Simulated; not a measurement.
Input:

Input:
```yaml
crystal:
  lattice:
    - [1.643765059, -7.272770236, 0.0]
    - [1.643765059, 7.272770236, 0.0]
    - [0.0, 0.0, 3.1026184685]
  atoms:
    - { symbol: Al, position: [0.7003682968, 0.2996317032, 0.75] }
    - { symbol: Al, position: [0.2996317032, 0.7003682968, 0.25] }
    - { symbol: B, position: [0.4686816366, 0.5313183634, 0.25] }
    - { symbol: B, position: [0.5313183634, 0.4686816366, 0.75] }
    - { symbol: Ta, position: [0.0885388654, 0.9114611346, 0.25] }
    - { symbol: Ta, position: [0.9114611346, 0.0885388654, 0.75] }
kpoints:
  mp_grid: { grid: [13, 13, 13] }
basis: { xc_grid: 2 }
hamiltonian:
  xc: pbesol
  pseudopotentials: { paw: { folder: ./paw }, kind: paw }
scf:
  occupations: { method: gaussian, width: 0.05 }
relax:
  f_tol: 0.002
  max_steps: 60
  cell: { stress_tol: 0.015 }
output: { eigenvalues: true }
```

Output (shortened):

```
basis.fft_grid_basis auto: the FFT boxes are laid along the combinations [[1, 1, 0], [0, 1, 0], [0, 0, 1]] of the cell's own vectors, 3.288, 7.456 and 3.103 Å …
Pseudopotential: Al, paw, valence charge 3
Pseudopotential: B, paw, valence charge 3
Pseudopotential: Ta, paw, valence charge 13
Functional definition: PBEsol
Crystal: 6 atoms, lattice volume = 74.182 Å³
Basis set: ecut = 420 eV, 1455 PW (Γ), FFT grids on a1+a2, a2, a3, exchange–correlation on 48×100×48 points (8 copies of the dense FFT grid, shifted against one another)
Bands: 25, of which v1, the nominal top of the filled ones, is band 19 counted from 1 (18 counted from 0)
Symmetry: 8 space group operations
Space group: Cmcm (ITA 63), of the structure as read, at distance tolerance 4.2e-5 Å
k-points: 343 of 2197
SCF 1 converged in 7 iterations: F = -20972.468378 eV  dr2 = 3.34e-8
relax step   1: F+E_penalty+E_count = -20972.46837755 eV  Δ(F+E_penalty+E_count) = +0.000e0 eV  max|allowed force component| = 2.555e-2 eV/Å  Δτ_max = 0.0000 Å  P = -0.039 GPa  Ω = 74.182 Å³  (7 SCF iters, dr2 threshold 1.00e-7 eV, accepted)
Crystal: 6 atoms, lattice volume = 74.168 Å³
Basis set: ecut = 420 eV, 1467 PW (Γ), FFT grids on a1+a2, a2, a3, exchange–correlation on 48×100×48 points (8 copies of the dense FFT grid, shifted against one another)
SCF 2 converged in 4 iterations: F = -20972.469974 eV  dr2 = 2.29e-7
relax step   2: F+E_penalty+E_count = -20972.46997417 eV  Δ(F+E_penalty+E_count) = -1.597e-3 eV  max|allowed force component| = 6.660e-2 eV/Å  Δτ_max = 0.0029 Å  P = +0.018 GPa  Ω = 74.168 Å³  energy of the carried Pulay correction = +5.330e-6 eV  (4 SCF …
Crystal: 6 atoms, lattice volume = 74.161 Å³
SCF 3 converged in 4 iterations: F = -20972.470306 eV  dr2 = 1.23e-7
relax step   3: F+E_penalty+E_count = -20972.47030571 eV  Δ(F+E_penalty+E_count) = -3.315e-4 eV  max|allowed force component| = 4.734e-2 eV/Å  Δτ_max = 0.0018 Å  P =  0.000 GPa  Ω = 74.161 Å³  energy of the carried Pulay correction = +8.292e-6 eV  (4 SCF …
Crystal: 6 atoms, lattice volume = 74.168 Å³
SCF 4 converged in 4 iterations: F = -20972.470469 eV  dr2 = 8.44e-8
relax step   4: F+E_penalty+E_count = -20972.47046883 eV  Δ(F+E_penalty+E_count) = -1.631e-4 eV  max|allowed force component| = 1.228e-2 eV/Å  Δτ_max = 0.0032 Å  P = +0.039 GPa  Ω = 74.168 Å³  energy of the carried Pulay correction = +5.384e-6 eV  (4 SCF …
Crystal: 6 atoms, lattice volume = 74.182 Å³
SCF 5 converged in 4 iterations: F = -20972.470513 eV  dr2 = 3.05e-9
relax step   5: F+E_penalty+E_count = -20972.47051323 eV  Δ(F+E_penalty+E_count) = -4.440e-5 eV  max|allowed force component| = 3.891e-3 eV/Å  Δτ_max = 0.0005 Å  P = -0.015 GPa  Ω = 74.182 Å³  energy of the carried Pulay correction = -1.477e-8 eV  (4 SCF …
Crystal: 6 atoms, lattice volume = 74.178 Å³
SCF 6 converged in 4 iterations: F = -20972.470517 eV  dr2 = 6.35e-10
relax step   6: F+E_penalty+E_count = -20972.47051706 eV  Δ(F+E_penalty+E_count) = -3.829e-6 eV  max|allowed force component| = 5.147e-4 eV/Å  Δτ_max = 0.0002 Å  P = +0.005 GPa  Ω = 74.178 Å³  energy of the carried Pulay correction = +1.652e-6 eV  (4 SCF …
Crystal: 6 atoms, lattice volume = 74.178 Å³
SCF 7 converged in 5 iterations: F = -20972.470516 eV  dr2 = 5.58e-13
relax step   7: F+E_penalty+E_count = -20972.47051562 eV  Δ(F+E_penalty+E_count) = +1.430e-6 eV  max|allowed force component| = 4.971e-4 eV/Å  Δτ_max = 0.0000 Å  P = +0.006 GPa  Ω = 74.178 Å³  stress off target by 7.70e-3 GPa  SCF on the basis re-selected at …
SCF converged after 5 iterations
Stability not checked: this state was not tested for a lower state beside it, because too few of the mixer's solves of this state at the end of the SCF gave a …
Free energy (F): -20972.470516 eV
Harris-Foulkes:  -20972.470516 eV  (|F-HF|=3.64e-12)
Internal energy: -20972.468507 eV  (E = F + TS)
E sigma→0 (E₀):  -20972.469512 eV
Entropy (-TS):   -0.002008 eV (-0.335 meV/atom)
Fermi energy:    14.721149 eV
--- Per-component energies (eV) ---
  E_band       = -220.521494
  E_kinetic    = 938.019922
  E_local      = -2109.455381  (includes V_loc(G=0)·N_el)
  E_nonlocal   = 18.434431
  E_hartree    = 882.098394
  E_xc         = -782.365211
  E_vxc        = -608.777883  (∫ρ·V_xc dr)
  E_paw        = -17426.950898  (= ΣΔE_a)
  E_vpaw       = -222.939591  (= ΣTr[D̂ρ^β])
  E_aug_tail   = 0.000210  (compensation charges beyond the density's cutoff)
  E_ewald      = -2492.745100
  E_core_change = 0.495126  (= ΣΔE_core)
  E_smearing   = -0.002008  (= −TS)
  E_closure    = 0.000000  (closes the sum)
  Σ components = -20972.470516   (vs F -20972.470516, Δ=0.00e0)
--- Forces (eV/Å), atoms counted from 1 ---
  atom   1  Al     0.00000000    -0.00016665     0.00000000
  atom   2  Al     0.00000000     0.00016665     0.00000000
  atom   3  B      0.00000000    -0.00040390     0.00000000
  atom   4  B      0.00000000     0.00040390     0.00000000
  atom   5  Ta     0.00000000     0.00049711     0.00000000
  atom   6  Ta     0.00000000    -0.00049711     0.00000000
  max |Σ_I F_I| component: 0.00e0 eV/Å
--- Stress (GPa, compression-positive) ---
        0.007702       0.000000       0.000000
        0.000000       0.002542       0.000000
        0.000000       0.000000       0.006766
  P = ⅓ Tr σ = 0.0057 GPa (0.057 kbar)
--- Band table (eV; the first three rows and the last of 343) ---
  k-point 0: bands = ["-52.8475", "-52.8185", "-19.6445", "-19.4354", "-19.3639", "-19.2306", "-19.1991", "-19.0928", "2.0447", "5.6755", "5.8578", "10.9012", "11.0781", "11.2827", "11.5574", "11.9974", "12.3435", "15.1339", "16.3657", "17.0063", "17.6567", …
  k-point 1: bands = ["-52.8459", "-52.8178", "-19.6383", "-19.4316", "-19.3622", "-19.2624", "-19.1947", "-19.1179", "2.1377", "5.7472", "5.9774", "10.5148", "10.9246", "11.1472", "12.0657", "12.2152", "12.3524", "15.0246", "16.0256", "16.5363", "16.8537", …
  k-point 2: bands = ["-52.8415", "-52.8159", "-19.6219", "-19.4209", "-19.3576", "-19.3352", "-19.1976", "-19.1851", "2.4094", "5.9621", "6.3223", "9.5636", "10.9870", "11.3261", "12.2343", "12.2708", "12.8397", "14.4981", "15.3932", "16.1528", "16.1654", …
  k-point 342: bands = ["-52.8151", "-52.8116", "-19.6535", "-19.6506", "-19.3563", "-19.3476", "-19.3304", "-19.2955", "4.8645", "5.6326", "7.8680", "8.7657", "10.5534", "11.3023", "11.4789", "11.6606", "11.7922", "12.0533", "15.6640", "15.6884", "16.1141", …
--- Relaxed structure (6 steps of the walk, 6 accepted, 1 SCFs on fresh bases) ---
  F+E_penalty+E_count = -20972.47051562 eV   max|allowed force component| = 4.971e-4 eV/Å   (the final SCF, on the basis selected at the relaxed cell)
  cell:  # Å, volume = 74.1777 Å³
    - [1.6526114157406238, -7.275590198719666, 0.0]
    - [1.6526114157406238, 7.275590198719666, 0.0]
    - [0.0, 0.0, 3.084641171926242]
  atoms:
    - { symbol: Al, position: [0.7006246051319212, 0.2993753948680787, 0.7500000000000001] }
    - { symbol: Al, position: [0.2993753948680787, 0.7006246051319212, 0.25] }
    - { symbol: B, position: [0.4688334508303648, 0.5311665491696355, 0.25] }
    - { symbol: B, position: [0.5311665491696355, 0.4688334508303648, 0.7500000000000001] }
    - { symbol: Ta, position: [0.08863520750236159, 0.9113647924976385, 0.25] }
    - { symbol: Ta, position: [0.9113647924976385, 0.08863520750236159, 0.7500000000000001] }
```

Cost: very roughly 3 core-minutes on shared cores.

The start of the workflow was typed in or built on a structure type; neither database checked (COD, Materials Project) lists it. Its standing as an ambient phase is unchecked. The cell was relaxed with PBEsol under the symmetry of its start; whether a distortion lowers the energy is not shown. No spin polarisation was allowed. Spin–orbit coupling is left out wherever it is not named.

Potentials: the earlier of the program's two PAW sets. The files were generated under PBE; for other functionals the program regenerates the frozen cores, and for LDA and PBEsol the local potential too.

The program is a plane-wave DFT code.
